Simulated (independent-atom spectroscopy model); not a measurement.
Calculated for a thin film: kinematic factor at the mean atomic weight, Rutherford cross section in the laboratory frame with L'Ecuyer screening, area = atoms × cross section. Energy loss, isotope splitting and nuclear resonances are left out, resolution is ideal, and atoms about as light as the ion give no peak. Conditions: 0.2 MeV ¹H ions, scattering angle 160°.

Problem. Which composition gives this spectrum?

| energy (keV) | relative intensity |
| --- | --- |
| 192.5 | 20.5 |
| 195.2 | 100.0 |

In this model the signal per atom, relative to the largest, is 0.478 for the peak at 192.5, 1.00 for the peak at 195.2.

A. DyRh₅
B. Dy₅Rh₃
C. DyRh
D. Dy₇Rh₃

Solution. D. Assignments: 192.5 Rh, 195.2 Dy. Intensity over signal per atom gives Rh 20.5/0.478 ≈ 43, Dy 100.0/1.00 ≈ 100, in the ratio 3 : 7.
